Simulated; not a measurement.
Starting cell, TaS2 (CdI2 type):

```
CELL_PARAMETERS angstrom
      3.32937     0.00000     0.00000
     -1.66469     2.88332     0.00000
      0.00000     0.00000     5.78619
ATOMIC_POSITIONS crystal
  Ta 0.00000 0.00000 0.00000
  S  0.33333 0.66667 0.26690
  S  0.66667 0.33333 0.73310
```

Scan: atom 3 (S, nearest neighbour Ta at 2.466 Å; its periodic images, 3.3 Å or more away, move with it) is displaced along Cartesian z, direction (0.000, 0.000, 1.000) in Cartesian axes, by s. The other atoms stay.

Computed with PBE-D3(BJ) (plane waves to 420 eV, PAW, scalar-relativistic). k mesh 13×13×7 (Γ-centred), Fermi-Dirac smearing 0.05 eV. With partly filled bands, energies and forces of such displacements shift with the k mesh and the smearing. F∥ is the force on the atom along that direction. Spin-orbit coupling is left out, though Ta is heavy. TaS2 is run without spin polarisation. TaS2 was relaxed with its symmetry unable to fall. The PAW data are the program's earlier set.

| s (Å) | F∥ (eV/Å) |
|---|---|
| -0.490 | 4.305 |
| -0.392 | 3.902 |
| -0.294 | 3.275 |
| -0.196 | 2.412 |
| -0.098 | 1.312 |
| 0.000 | -0.005 |
| 0.098 | -1.500 |
| 0.196 | -3.144 |
| 0.294 | -4.894 |
| 0.392 | -6.667 |
| 0.490 | -8.296 |

Q: What is the force constant k = d²E/ds² of this move at s = 0?

A: 14.4 eV/Å². The forces along the line at the two nearest points give (1.312 − (-1.500)) / (2·0.098) = 14.35 eV/Å²; the next pair corrects for the finite step.

(A displaced cell: forces are minus the slopes of the energy, force constants its curvatures, and phonons follow from these.)
